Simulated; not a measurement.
The end point of a relaxation of CrAs. Space group Pnma (No. 62), AFLOW prototype AB_oP8_62_c_c (B31, as in MnP). Calculation: PBEsol (plane waves to 420 eV, PAW, scalar-relativistic).

Space group Pnma (No. 62); a = 5.637 Å, b = 3.176 Å, c = 6.126 Å, α = β = γ = 90.00°

| atom | site | symmetry | x | y | z |
|---|---|---|---|---|---|
| Cr | 4c | .m. | 0.0055 | 0.2500 | 0.1901 |
| As | 4c | .m. | 0.1935 | 0.2500 | 0.5684 |

Problem. What magnetic moment does PBEsol give?

Solution. Net 0.40 μB/atom, ferromagnetic.

Spin state reached: ferromagnetic (net 0.40 μB/atom), from parallel starting moments; other spin orders were not run from this start.

The run could not lose the symmetry of its start.
